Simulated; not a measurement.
Consider the following.

W$_{3}$N$_{4}$:
Space group Pm-3m (No. 221); a = b = c = 4.179 Å, α = β = γ = 90.00°

| atom | site | symmetry | x | y | z |
|---|---|---|---|---|---|
| N | 1b | m-3m | 0.5000 | 0.5000 | 0.5000 |
| N | 3d | 4/mm.m | 0.0000 | 0.0000 | 0.5000 |
| W | 3c | 4/mm.m | 0.0000 | 0.5000 | 0.5000 |

This is the PBEsol-relaxed structure.

Task: All from PBEsol (plane waves, PAW), unless another level is named. Predict the electronic character.

Result: metallic (no gap).

Task: What about the formation energy from the elements (no fitted shifts)?

Result: -0.23 eV/atom.

Task: And the density of states at the Fermi level?

Result: 0.41 states/eV per atom (mean over ±0.08 eV).

Task: Give the gap with spin–orbit coupling.

Result: none (metallic).

The workflow started from an entry of the Crystallography Open Database (COD). Its standing as an ambient phase is unchecked. The cell was relaxed with PBEsol under the symmetry of its start. At this level the phase is dynamically unstable (imaginary phonons). No spin polarisation was allowed. The references are the lowest solids computed at this level, not always the standard phases (solids in place of the gases). Spin–orbit coupling is left out wherever it is not named.

Potentials: the later of the program's two PAW sets.
